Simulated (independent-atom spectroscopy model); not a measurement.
Electron backscattering and penetration of Ti₆Sn₅

Material: Ti₆Sn₅, density 6.891 g/cm³ (from a DFT-relaxed cell). Simulated by single-scattering Monte Carlo in a thick homogeneous target (6000 tracks per energy, so values carry statistical noise): Dirac partial-wave elastic cross sections of free atoms and continuous slowing down by the Joy-Luo formula, without straggling or secondary electrons. Tracks are followed down to 3 % of the beam energy or 100 eV, whichever is larger.

Beam tilt 30° from the normal.

```
beam (keV)  backscatter coefficient  mean exit energy / beam energy  depth holding 99 % of tracks (nm)  median deposition depth (nm)  radius holding 90 % of exits (nm)
         2                     0.37                            0.71                                 39                            11                                 20
        10                     0.40                            0.73                                440                           120                                240
        15                     0.41                            0.73                                850                           240                                470
```

Run: 1.1 s of CPU time on 1 thread of Intel(R) Xeon(R) Processor @ 2.60GHz (shared host), peak memory 0.87 GiB.
